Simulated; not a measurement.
Molecular dynamics on a 1×1×1 supercell (5 atoms) of Lu₂CCl₂ (R-3m), relaxed with r2SCAN+rVV10. Forces come from PBEsol in a plane-wave code: a Langevin thermostat at fixed volume, 600 K, steps of 1.5 fs. Classical nuclei, no spin polarisation; a few dozen steps show the first response, not equilibrium.

```yaml
crystal:
  lattice:
    - [1.7888171028, 1.0327740358, 9.0336395405]
    - [-1.7888171028, 1.0327740358, 9.0336395405]
    - [0.0, -2.0655480717, 9.0336395405]
  atoms:
    - { symbol: Lu, position: [0.1190886609, 0.1190886609, 0.1190886609] }
    - { symbol: Lu, position: [0.8809113391, 0.8809113391, 0.8809113391] }
    - { symbol: C, position: [0.5, 0.5, 0.5] }
    - { symbol: Cl, position: [0.7222671509, 0.7222671509, 0.7222671509] }
    - { symbol: Cl, position: [0.2777328491, 0.2777328491, 0.2777328491] }
kpoints:
  mp_grid: { grid: [4, 4, 4] }
hamiltonian:
  xc: pbesol
scf:
  occupations: { method: fermi_dirac, width: 0.052 }
md:
  ensemble: nvt_langevin
  temperature: 600
  timestep: 1.5
  n_steps: 20
  initial_velocities: maxwell_boltzmann
  seed: 5494
```

Command: `dft run input.yaml --threads 4 --pin off --max-ram 4608MiB --backend cpu --events-out ev --progress --plain --runs-dir out`. It took 2.1 min on 4 threads of Arm Neoverse N1, with other jobs on the host; peak host memory 0.55 GiB.

```csv
step,t (fs),T (K),free energy F from step 0 (meV/atom),kinetic energy (meV/atom),largest force (eV/Å)
0,0,480,0.0,62.0,0.15
1,1.5,450,0.2,58.1,0.17
2,3,423,0.9,54.7,0.27
3,4.5,472,2.2,61.1,0.42
4,6,439,3.8,56.7,0.58
5,7.5,401,5.7,51.8,0.71
6,9,422,7.8,54.6,0.83
7,10.5,375,10.1,48.4,0.93
8,12,325,11.9,42.1,1.00
9,13.5,311,13.6,40.2,1.05
10,15,315,15.2,40.7,1.10
11,16.5,343,16.9,44.4,1.14
12,18,347,18.4,44.8,1.17
13,19.5,379,19.5,49.0,1.16
14,21,387,20.1,50.0,1.13
15,22.5,352,20.8,45.5,1.09
16,24,364,21.8,47.0,1.05
17,25.5,405,22.4,52.4,0.99
18,27,417,22.4,53.9,0.89
19,28.5,449,22.3,58.0,0.83
20,30,457,22.5,59.0,0.88
```

The temperature starts at 480 K, is lowest at step 9 (311 K, 13.5 fs) and ends at 457 K. The atoms start on their lattice sites with kinetic energy alone, so much of it first passes into potential energy. The first value is 4/5 of the setting, since velocities are drawn without the motion of the centre of mass and T is counted over all atoms. 

Positions (Å) and forces (eV/Å) at step 20:
```
Lu  -0.022  -0.044   3.273     0.345  -0.275  -0.623
Lu  -0.018   0.021  23.839     0.072  -0.213   0.848
C    0.014  -0.130  13.519    -0.062   0.349   0.486
Cl   0.105  -0.213  19.634    -0.405   0.306  -0.177
Cl  -0.019   0.015   7.555     0.050  -0.167  -0.533
```
